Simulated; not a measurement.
A starting guess for MgS:

```
CELL_PARAMETERS angstrom
      0.00000     2.54196     2.54196
      2.54196     0.00000     2.54196
      2.54196     2.54196     0.00000
ATOMIC_POSITIONS crystal
  S  0.00000 0.00000 0.00000
  Mg 0.50000 0.50000 0.50000
```

Question: What pressure does plane-wave PAW PBEsol find here?

Answer: 5.0 GPa.

Question: Cell and atoms are relaxed under the start's symmetry. What changes?

Answer: The volume grows by 5.9 % and the energy changes by -15 meV/atom; space group Fm-3m. Structure at the end of this relaxation, on an 8×8×8 k-mesh:
```
CELL_PARAMETERS angstrom
      0.00000     2.59098     2.59098
      2.59098     0.00000     2.59098
      2.59098     2.59098     0.00000
ATOMIC_POSITIONS crystal
  S  0.00000 0.00000 0.00000
  Mg 0.50000 0.50000 0.50000
```

The PBEsol relaxation kept the symmetry of its start.

Potentials: the later of the program's two PAW sets.
